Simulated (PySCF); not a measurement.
# F3MoO+ (SMILES [O]=[Mo+]([F])([F])[F]): values from several kinds of calculation

| quantity | value | level | conditions |
|---|---|---|---|
| highest occupied level | -20.10 eV | CAM-B3LYP/def2-TZVPD, PySCF | [1] |
| highest occupied level | -16.76 eV | PBE/def2-TZVPD, PySCF | [1] |
| highest occupied level | -17.21 eV | r2SCAN/def2-TZVPD, PySCF | [1] |
| mean static polarisability | 35.0 bohr³ | CAM-B3LYP/def2-TZVPD, PySCF | [1] |
| mean static polarisability | 36.5 bohr³ | PBE/def2-TZVPD, PySCF | [1] |
| mean static polarisability | 35.4 bohr³ | r2SCAN/def2-TZVPD, PySCF | [1] |
| orbital gap | 10.26 eV | CAM-B3LYP/def2-TZVPD, PySCF | [1] |
| orbital gap | 5.19 eV | PBE/def2-TZVPD, PySCF | [1] |
| orbital gap | 5.59 eV | r2SCAN/def2-TZVPD, PySCF | [1] |

[1] gas phase, geometry r2SCAN-D4/def2-SVP.

Each value carries the errors of the level beside it; levels differ from row to row.
